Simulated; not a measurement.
Input:

Te2W:
```xyz
6
Lattice="6.6508 0.0000 0.0000 0.0000 6.6508 0.0000 0.0000 0.0000 3.6772" Properties=species:S:1:pos:R:3 pbc="T T T"
W      0.0000     0.0000     0.0000
W      3.3254     3.3254     1.8386
Te     1.9101     1.9101     0.0000
Te     5.2355     1.4153     1.8386
Te     1.4153     5.2355     1.8386
Te     4.7407     4.7407     0.0000
```

This is the PBE-relaxed structure.

Q: All from the unnamed program at the PBE level (PAW), unless another level is named. Predict the electronic character.

A: metallic (no gap).

Q: Give the formation energy from the elements (no fitted shifts).

A: 0.34 eV/atom.

Q: And the density of states at the Fermi level?

A: 0.85 states/eV per atom (mean over ±0.08 eV).

Space group P4_2/mnm. The cell is a constructed one: a structure type filled with these elements; neither database checked (COD, Materials Project) lists it. COD files the formula under space group No. 31, so this cell is another polymorph or a model. Its standing as an ambient phase is unchecked. Symmetry was held in the PBE relaxation; whether a distortion lowers the energy is not shown. The run is not spin-polarised. The references are the lowest solids computed at this level, not always the standard phases. Scalar-relativistic: spin–orbit coupling is off unless named, which matters more the heavier the elements.

Potentials: the later of the program's two PAW sets.
